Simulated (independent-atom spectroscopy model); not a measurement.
Calculated: angle-resolved photoelectron peak ratio of a uniform film on a substrate, with effective attenuation lengths from TPP-2M inelastic mean free paths (nominal band gaps) corrected for elastic scattering by the single-scattering albedo, Dirac-Hartree-Slater cross sections, magic-angle geometry in the dipole approximation. Angles are from the surface normal. Film Bi₂Se₃ (6.44 g/cm³) on MgO (3.58 g/cm³), photon energy 1486.7 eV, peaks Bi 4f7/2 (film) and Mg 1s (substrate).

Attenuation lengths: 2.30 nm for the film peak in the film, 0.590 nm for the substrate peak in the film and 0.545 nm in the substrate.

Problem. The model is R = R∞·[1 − exp(−d/(L_f cos θ))]/exp(−d/(L_s cos θ)), with L_f and L_s the lengths of the film and substrate peaks in the film, and R∞ = 1.120 the ratio of the two bulk signals. How thick is the film?

| emission angle (°) | film/substrate ratio |
| --- | --- |
| 0 | 0.758 |
| 10 | 0.781 |
| 20 | 0.856 |
| 30 | 1.01 |
| 40 | 1.31 |
| 45 | 1.57 |
| 50 | 1.97 |
| 55 | 2.63 |

Solution. d = 0.62 nm. At normal emission 1 − exp(−d/L_f) = 0.237 and exp(−d/L_s) = 0.349, which gives R ≈ 0.758.
